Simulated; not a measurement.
Values for one crystal, relaxed and computed with DFT-r²SCAN with PAW potentials; other levels are named.

```yaml
volume_per_atom: 9.84 Å³
band_gap: 1.35 eV (direct)
electron_effective_mass: 0.20 mₑ (isotropic)
conduction_band_minimum: at Γ
Poisson's ratio: 0.40
Young's modulus: 117 GPa
Pressure derivative B′: 4.4
```

**Question.** Pick the material that matches.
A) SiO2, P4_2/nmc (Si on 2a, O on 4d)
B) CoO, nearly rock salt
C) KTaO3, cubic perovskite
D) ZnO, NiAs type

**Answer.** D, ZnO, NiAs type

Space group P6_3/mmc (NiAs type). The start of the workflow was typed in or built on a structure type; the Crystallography Open Database copy checked does not list it. It is not the phase usual at ambient conditions (space group No. 186). The cell was relaxed with r²SCAN under the symmetry of its start; whether a distortion lowers the energy is not shown.

Potentials: the earlier of the program's two PAW sets. The files were generated under PBE; for other functionals the program regenerates the frozen cores, and for LDA and PBEsol the local potential too.
